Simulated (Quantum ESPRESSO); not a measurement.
## Ti4O6NF (finding a planted mistake in a log)

Computed values, not a measurement. The program is pw.x of Quantum ESPRESSO 7.5 (plane-wave density functional theory). The cell is made up: 12 atoms on a fluorite lattice, with randomly drawn elements, strain and displacements, not relaxed. PseudoDojo standard norm-conserving files (v0.5 for PBE, v0.4.1 for LDA and PBEsol) set the functional; there is no spin polarisation, spin-orbit coupling or dispersion term, and the masses in the input are unused placeholders.

Intended input:

```
&control calculation='scf', pseudo_dir='./dojo.nc.sr.pbe.v0_5.standard.upf', outdir='./o', disk_io='low', tprnfor=.true., tstress=.true. /
&system ibrav=0, nat=12, ntyp=4, nbnd=54, ecutwfc=84.00895049, nosym=.true., tot_charge=0,
 occupations='smearing', smearing='fd', degauss=0.0018374661
/
&electrons conv_thr=7.350e-09, electron_maxstep=60, /
ATOMIC_SPECIES
F 1.0 F.upf
N 1.0 N.upf
O 1.0 O.upf
Ti 1.0 Ti.upf
CELL_PARAMETERS angstrom
4.8229 0.0093 -0.0133
0.0093 4.8098 0.036
-0.0133 0.036 4.6917
ATOMIC_POSITIONS angstrom
Ti 0.0305 0.0282 -0.028
Ti 0.018 2.3516 2.2584
Ti 2.4126 0.0622 2.4005
Ti 2.4681 2.3587 0.0325
O 1.1959 1.1839 1.1514
N 1.2107 1.263 3.4965
F 1.2072 3.5485 1.2802
O 1.1905 3.6561 3.527
O 3.7202 1.1669 1.1311
O 3.6741 1.1692 3.5298
O 3.5852 3.697 1.2
O 3.6037 3.6677 3.5701
K_POINTS automatic
5 5 5 1 1 1
```

The log is shortened where brackets say so; the opening notice, blank lines, dates and the lines on written files are dropped, and the path of the files is cut. It prints rydbergs, bohrs and kilobars, and counts compression as positive stress. Where no state is partly filled, the Fermi energy that it prints is only some level between the filled and the empty states on the mesh, and need not lie in the true gap.

Log of the intended run:

```
     Program PWSCF v.7.5
     Parallel version (MPI & OpenMP), running on       4 processor cores
     Number of MPI processes:                 4
     Threads/MPI process:                     1
     [start-up lines left out]
     bravais-lattice index     =            0
     lattice parameter (alat)  =       9.1140  a.u.
     unit-cell volume          =     734.3991 (a.u.)^3
     number of atoms/cell      =           12
     number of atomic types    =            4
     number of electrons       =        96.00
     number of Kohn-Sham states=           54
     kinetic-energy cutoff     =      84.0090  Ry
     charge density cutoff     =     336.0358  Ry
     scf convergence threshold =      7.3E-09
     mixing beta               =       0.7000
     number of iterations used =            8  plain     mixing
     Exchange-correlation= PBE
                           (   1   4   3   4   0   0   0)
     [axes and pseudopotential details left out]
   Cartesian axes
     site n.     atom                  positions (alat units)
         1        Ti     tau(   1) = (   0.0063240   0.0058471  -0.0058056  )
         2        Ti     tau(   2) = (   0.0037322   0.4875877   0.4682633  )
         3        Ti     tau(   3) = (   0.5002356   0.0128967   0.4977268  )
         4        Ti     tau(   4) = (   0.5117431   0.4890598   0.0067386  )
         5        O      tau(   5) = (   0.2479614   0.2454733   0.2387347  )
         6        N      tau(   6) = (   0.2510301   0.2618742   0.7249746  )
         7        F      tau(   7) = (   0.2503044   0.7357565   0.2654405  )
         8        O      tau(   8) = (   0.2468418   0.7580666   0.7312986  )
         9        O      tau(   9) = (   0.7713573   0.2419485   0.2345256  )
        10        O      tau(  10) = (   0.7617988   0.2424254   0.7318792  )
        11        O      tau(  11) = (   0.7433660   0.7665469   0.2488115  )
        12        O      tau(  12) = (   0.7472018   0.7604718   0.7402351  )
     number of k points=    63  Fermi-Dirac smearing, width (Ry)=  0.0018
                       cart. coord. in units 2pi/alat
        k(    1) = (   0.1000912   0.0993136   0.1023187), wk =   0.0320000
        k(    2) = (   0.1006612   0.0977736   0.3079262), wk =   0.0320000
     [further k points left out]
     Dense  grid:    76427 G-vectors     FFT dimensions: (  54,  54,  54)
     Estimated max dynamical RAM per process >     246.30 MB
     Estimated total dynamical RAM >     929.21 MB
     Initial potential from superposition of free atoms
     starting charge      95.9936, renormalised to      96.0000
     Starting wfcs are   72 randomized atomic wfcs
     total cpu time spent up to now is        7.8 secs
     per-process dynamical memory:   197.3 Mb
     Self-consistent Calculation
     iteration #  1     ecut=    84.01 Ry     beta= 0.70
     Davidson diagonalization with overlap
     ethr =  1.00E-02,  avg # of iterations =  2.0
     total cpu time spent up to now is       20.6 secs
     total energy              =    -740.92971329 Ry
     estimated scf accuracy    <       6.22538814 Ry
     iteration #  2     ecut=    84.01 Ry     beta= 0.70
     Davidson diagonalization with overlap
     ethr =  6.48E-03,  avg # of iterations =  8.1
     total cpu time spent up to now is       46.0 secs
     total energy              =    -733.36765156 Ry
     estimated scf accuracy    <      80.58923415 Ry
     [iterations 3 to 20 left out]
     iteration # 21     ecut=    84.01 Ry     beta= 0.70
     Davidson diagonalization with overlap
     ethr =  2.39E-11,  avg # of iterations =  5.8
     total cpu time spent up to now is      349.2 secs
     total energy              =    -744.37991005 Ry
     estimated scf accuracy    <       0.00000001 Ry
     iteration # 22     ecut=    84.01 Ry     beta= 0.70
     Davidson diagonalization with overlap
     ethr =  1.25E-11,  avg # of iterations =  2.6
     total cpu time spent up to now is      361.7 secs
     End of self-consistent calculation
     [lines on levels left out]
     the Fermi energy is    13.4915 ev
!    total energy              =    -744.37991005 Ry
     estimated scf accuracy    <          4.1E-09 Ry
     smearing contrib. (-TS)   =      -0.00000000 Ry
     internal energy E=F+TS    =    -744.37991005 Ry
     The total energy is F=E-TS. E is the sum of the following terms:
     one-electron contribution =    -175.90948497 Ry
     hartree contribution      =     145.21249973 Ry
     xc contribution           =    -137.61752759 Ry
     ewald contribution        =    -576.06539722 Ry
     convergence has been achieved in  22 iterations
     Forces acting on atoms (cartesian axes, Ry/au):
     atom    1 type  4   force =    -0.01639198    0.02212767   -0.10284858
     atom    2 type  4   force =    -0.03662128   -0.06103904    0.11574825
     atom    3 type  4   force =     0.02140007    0.02660547    0.10304212
     atom    4 type  4   force =     0.03217826   -0.03492487   -0.10708988
     atom    5 type  3   force =     0.04279551   -0.00714482    0.00033332
     atom    6 type  2   force =     0.02581874    0.01763887    0.00231566
     atom    7 type  1   force =     0.01233761    0.01832665   -0.05047116
     atom    8 type  3   force =     0.00785997    0.00753611    0.03558513
     atom    9 type  3   force =    -0.05136140    0.06681087    0.02979526
     atom   10 type  3   force =    -0.03752900    0.04259409   -0.02575975
     atom   11 type  3   force =     0.00438809   -0.05275922    0.00571284
     atom   12 type  3   force =    -0.00487458   -0.04577177   -0.00636320
     Total force =     0.281894     Total SCF correction =     0.000208
     Computing stress (Cartesian axis) and pressure
          total   stress  (Ry/bohr**3)                   (kbar)     P=      146.67
   0.00063470   0.00007563  -0.00007330           93.37       11.13      -10.78
   0.00007563   0.00075743   0.00001356           11.13      111.42        1.99
  -0.00007330   0.00001356   0.00159905          -10.78        1.99      235.23
     init_run     :      7.36s CPU      7.66s WALL (       1 calls)
     electrons    :    352.58s CPU    353.93s WALL (       1 calls)
     forces       :      2.27s CPU      2.28s WALL (       1 calls)
     stress       :      7.86s CPU      7.88s WALL (       1 calls)
     [timing details left out]
     PWSCF        :   6m10.29s CPU   6m12.03s WALL
     JOB DONE.
```

A second run was made from an input with one planted mistake. Its log:

```
     Program PWSCF v.7.5
     Parallel version (MPI & OpenMP), running on       4 processor cores
     Number of MPI processes:                 4
     Threads/MPI process:                     1
     [start-up lines left out]
     bravais-lattice index     =            0
     lattice parameter (alat)  =       9.1140  a.u.
     unit-cell volume          =     734.3991 (a.u.)^3
     number of atoms/cell      =           12
     number of atomic types    =            4
     number of electrons       =        96.00
     number of Kohn-Sham states=           54
     kinetic-energy cutoff     =      84.0090  Ry
     charge density cutoff     =     336.0358  Ry
     scf convergence threshold =      7.3E-09
     mixing beta               =       0.7000
     number of iterations used =            8  plain     mixing
     Exchange-correlation= PBE
                           (   1   4   3   4   0   0   0)
     [axes and pseudopotential details left out]
   Cartesian axes
     site n.     atom                  positions (alat units)
         1        Ti     tau(   1) = (   0.0063240   0.0058471  -0.0058056  )
         2        Ti     tau(   2) = (   0.0037322   0.4875877   0.4682633  )
         3        Ti     tau(   3) = (   0.5002356   0.0128967   0.4977268  )
         4        Ti     tau(   4) = (   0.5117431   0.4890598   0.0067386  )
         5        O      tau(   5) = (   0.2479614   0.2454733   0.2387347  )
         6        N      tau(   6) = (   0.2510301   0.2618742   0.7249746  )
         7        F      tau(   7) = (   0.2503044   0.7357565   0.2654405  )
         8        O      tau(   8) = (   0.2468418   0.7580666   0.7312986  )
         9        O      tau(   9) = (   0.7713573   0.2419485   0.2345256  )
        10        O      tau(  10) = (   0.7617988   0.2424254   0.7318792  )
        11        O      tau(  11) = (   0.7433660   0.7665469   0.2488115  )
        12        O      tau(  12) = (   0.7472018   0.7604718   0.7402351  )
     number of k points=     1  Fermi-Dirac smearing, width (Ry)=  0.0018
                       cart. coord. in units 2pi/alat
        k(    1) = (  -0.5004561  -0.4965678  -0.5115935), wk =   2.0000000
     Dense  grid:    76427 G-vectors     FFT dimensions: (  54,  54,  54)
     Estimated max dynamical RAM per process >     120.41 MB
     Estimated total dynamical RAM >     425.64 MB
     Initial potential from superposition of free atoms
     starting charge      95.9936, renormalised to      96.0000
     Starting wfcs are   72 randomized atomic wfcs
     total cpu time spent up to now is        1.6 secs
     per-process dynamical memory:    73.2 Mb
     Self-consistent Calculation
     iteration #  1     ecut=    84.01 Ry     beta= 0.70
     Davidson diagonalization with overlap
     ethr =  1.00E-02,  avg # of iterations =  2.0
     total cpu time spent up to now is        2.5 secs
     total energy              =    -741.37687731 Ry
     estimated scf accuracy    <       5.98442247 Ry
     iteration #  2     ecut=    84.01 Ry     beta= 0.70
     Davidson diagonalization with overlap
     ethr =  6.23E-03,  avg # of iterations = 12.0
     total cpu time spent up to now is        4.2 secs
     total energy              =    -730.17093779 Ry
     estimated scf accuracy    <      98.55146384 Ry
     [iterations 3 to 26 left out]
     iteration # 27     ecut=    84.01 Ry     beta= 0.70
     Davidson diagonalization with overlap
     ethr =  3.24E-11,  avg # of iterations =  6.0
     total cpu time spent up to now is       30.4 secs
     total energy              =    -744.50204566 Ry
     estimated scf accuracy    <       0.00000001 Ry
     iteration # 28     ecut=    84.01 Ry     beta= 0.70
     Davidson diagonalization with overlap
     ethr =  1.41E-11,  avg # of iterations =  2.0
     total cpu time spent up to now is       31.3 secs
     End of self-consistent calculation
     [lines on levels left out]
     the Fermi energy is    12.4984 ev
!    total energy              =    -744.50204566 Ry
     estimated scf accuracy    <          5.4E-09 Ry
     smearing contrib. (-TS)   =      -0.00000000 Ry
     internal energy E=F+TS    =    -744.50204566 Ry
     The total energy is F=E-TS. E is the sum of the following terms:
     one-electron contribution =    -173.96891113 Ry
     hartree contribution      =     142.73983251 Ry
     xc contribution           =    -137.20756981 Ry
     ewald contribution        =    -576.06539722 Ry
     convergence has been achieved in  28 iterations
     Forces acting on atoms (cartesian axes, Ry/au):
     atom    1 type  4   force =     0.00488752    0.04325667   -0.13197131
     atom    2 type  4   force =    -0.03548488   -0.10384509    0.08078786
     atom    3 type  4   force =     0.00768341    0.05972187    0.15627373
     atom    4 type  4   force =     0.05388395   -0.06449536   -0.10489255
     atom    5 type  3   force =     0.03736921    0.00736153    0.00807482
     atom    6 type  2   force =     0.00402482    0.02423098    0.01033485
     atom    7 type  1   force =     0.01674242    0.03574705   -0.05369113
     atom    8 type  3   force =     0.01410960   -0.01300855    0.03054818
     atom    9 type  3   force =    -0.06428110    0.05326083    0.03560243
     atom   10 type  3   force =    -0.03526763    0.04867720   -0.02213459
     atom   11 type  3   force =     0.00325177   -0.05144763    0.00213524
     atom   12 type  3   force =    -0.00691910   -0.03945951   -0.01106752
     Total force =     0.329684     Total SCF correction =     0.000185
     Computing stress (Cartesian axis) and pressure
          total   stress  (Ry/bohr**3)                   (kbar)     P=      130.92
   0.00063236   0.00008863  -0.00004476           93.02       13.04       -6.58
   0.00008863   0.00067005   0.00009803           13.04       98.57       14.42
  -0.00004476   0.00009803   0.00136761           -6.58       14.42      201.18
     init_run     :      1.49s CPU      1.52s WALL (       1 calls)
     electrons    :     29.40s CPU     29.70s WALL (       1 calls)
     forces       :      0.32s CPU      0.33s WALL (       1 calls)
     stress       :      0.66s CPU      0.66s WALL (       1 calls)
     [timing details left out]
     PWSCF        :     31.99s CPU     32.35s WALL
     JOB DONE.
```

Question: what was wrong in the second input?

Answer: the k-point mesh is too coarse. The input lines that differ, file-writing options aside:

```
- 5 5 5 1 1 1
+ 1 1 1 1 1 1
```

|  | intended run | run with the mistake |
| --- | --- | --- |
| free energy (eV) | -10127.805 | -10129.466 |
| smearing term -TS (eV) | 0.0000 | 0.0000 |
| pressure (GPa) | 14.67 | 13.09 |
| largest force component (eV/Å) | 2.976 | 4.018 |
| largest change of a force component (eV/Å) |  | 1.369 |
| iterations | 22 | 28 |

For scale, a rerun of the intended cell at 1437 eV and a 7 x 7 x 7 mesh moved values by no more than 0.002 eV in energy, 0.07 GPa in stress and 0.006 eV/Å in force.